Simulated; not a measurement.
BaF$_{2}$: from a starting cell to a relaxed one

The start is a randomly generated symmetric cell of BaF2 (space group No. 35). A full variable-cell relaxation at zero pressure is run with PBE (plane waves to 420 eV, PAW, scalar-relativistic). First-step values are on the input's coarse k-mesh.

Input (later rounds restart from its end on a renewed k-mesh):
Input:
```yaml
crystal:
  lattice:
    - [1.9540637, -3.5593161, 0]
    - [1.9540637, 3.5593161, 0]
    - [0, 0, 4.104653]
  atoms:
    - { symbol: Ba, position: [0.5, 0.5, 0.86284774] }
    - { symbol: F, position: [0.5, 0.5, 0.48035936] }
    - { symbol: F, position: [0, 0, 0.16009207] }
basis: { ecutwfc: 420, ecutrho_ratio: 4, xc_grid: 2, fft_grid_basis: typed }
kpoints: { mp_grid: { grid: [7, 7, 6] } }
hamiltonian:
  xc: pbe
  dispersion: none
  pseudopotentials: { kind: paw }
scf: { occupations: { method: fermi_dirac, width: 0.05 } }
relax: { f_tol: 0.01, max_steps: 100, cell: { stress_tol: 0.02 } }
output: { forces: true, stress: true }
```

Problem. Does the structure survive the relaxation? Give the final space group.

Solution. The space group goes from Cmm2 (No. 35) to P4/mmm (No. 123), with 3 atoms in the primitive cell.

Problem. How does the volume per atom move from start to end?

Solution. +30.5 %, from 19.03 to 24.83 Å³/atom.

Problem. How do the shortest distances between atoms change?

Solution. The closest pairs of elements (up to four, under 3.6 Å), start → end: Ba–F 1.57 → 2.45 Å; F–F 2.36 → 3.69 Å.

Problem. Give the final cell and atomic positions.

Solution. 
```cif
data_BaF2
_chemical_formula_sum 'Ba1 F2'
_space_group_name_H-M_alt 'P4/mmm'
_space_group_IT_number 123
_space_group_name_Hall '-P 4 2'
_cell_length_a 3.89833
_cell_length_b 3.89833
_cell_length_c 4.90148
_cell_angle_alpha 90.000
_cell_angle_beta 90.000
_cell_angle_gamma 90.000
loop_
_atom_site_label
_atom_site_type_symbol
_atom_site_symmetry_multiplicity
_atom_site_Wyckoff_symbol
_atom_site_fract_x
_atom_site_fract_y
_atom_site_fract_z
_atom_site_occupancy
Ba1 Ba 1 d 0.50000 0.50000 0.50000 1
F1 F 1 c 0.50000 0.50000 0.00000 1
F2 F 1 b 0.00000 0.00000 0.50000 1
```

Final values are on a 9×9×7 k-mesh of the relaxed cell. The start holds a very short contact (F–Ba 1.57 Å). No spin polarisation in the result.

The run could not lose the symmetry of its start, so the end can be a saddle point.

The relaxed structure here is a generated cell of BaF2: the first start was made by a random draw of sites in a space group, and the end was not matched to a known phase here, so it may be hypothetical. Known forms of BaF2 include space group No. 225.
